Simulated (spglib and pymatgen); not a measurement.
## La(AlSi)2: a form to analyse

A powder of La(AlSi)$_{2}$ is trigonal.

Simulated powder pattern, Ag Kα, λ = 0.560885 Å (kinematic, ideal powder, no thermal factors, no anomalous dispersion; the 18 strongest lines at most, above 1 %, up to 2θ = 30°):

```json
[
 {"2θ (°)": "4.56", "I/Imax (%)": "29"},
 {"2θ (°)": "8.80", "I/Imax (%)": "15"},
 {"2θ (°)": "9.92", "I/Imax (%)": "100"},
 {"2θ (°)": "12.69", "I/Imax (%)": "61"},
 {"2θ (°)": "13.71", "I/Imax (%)": "12"},
 {"2θ (°)": "15.27", "I/Imax (%)": "40"},
 {"2θ (°)": "15.95", "I/Imax (%)": "9.4"},
 {"2θ (°)": "16.31", "I/Imax (%)": "16"},
 {"2θ (°)": "18.24", "I/Imax (%)": "20"},
 {"2θ (°)": "19.91", "I/Imax (%)": "18"},
 {"2θ (°)": "20.35", "I/Imax (%)": "11"},
 {"2θ (°)": "20.58", "I/Imax (%)": "24"},
 {"2θ (°)": "23.87", "I/Imax (%)": "18"},
 {"2θ (°)": "24.62", "I/Imax (%)": "8.6"},
 {"2θ (°)": "25.19", "I/Imax (%)": "17"},
 {"2θ (°)": "26.61", "I/Imax (%)": "7.7"},
 {"2θ (°)": "27.24", "I/Imax (%)": "7.2"},
 {"2θ (°)": "29.89", "I/Imax (%)": "6.9"}
]
```

Task: Assign Miller indices and find the cell.

Result: Centring P, a = 4.2209 Å, b = 4.2209 Å, c = 7.0503 Å, α = 90.00°, β = 90.00°, γ = 120.00°. Lines: 4.56° (0001), 8.80° (1 0 -1 0), 9.92° (0 1 -1 1)+(1 0 -1 1), 12.69° (0 1 -1 2)+(1 0 -1 2), 13.71° (0003), 15.27° (1 1 -2 0), 15.95° (1 1 -2 1), 16.31° (1 0 -1 3)+(0 1 -1 3), 18.24° (2 0 -2 1)+(0 2 -2 1), 19.91° (2 0 -2 2)+(0 2 -2 2), 20.35° (0 1 -1 4)+(1 0 -1 4), 20.58° (1 1 -2 3), 23.87° (1 2 -3 1)+(2 1 -3 1), 24.62° (0 1 -1 5)+(1 0 -1 5), 25.19° (1 2 -3 2)+(2 1 -3 2), 26.61° (3 0 -3 0), 27.24° (2 1 -3 3)+(1 2 -3 3), 29.89° (1 2 -3 4)+(2 1 -3 4). The structure behind the pattern has space group P-3m1 (No. 164); the lines alone need not fix it.

Structure: Materials Project mp-1206998, relaxed with DFT. (spglib and pymatgen; tolerance 0.01 Å.)
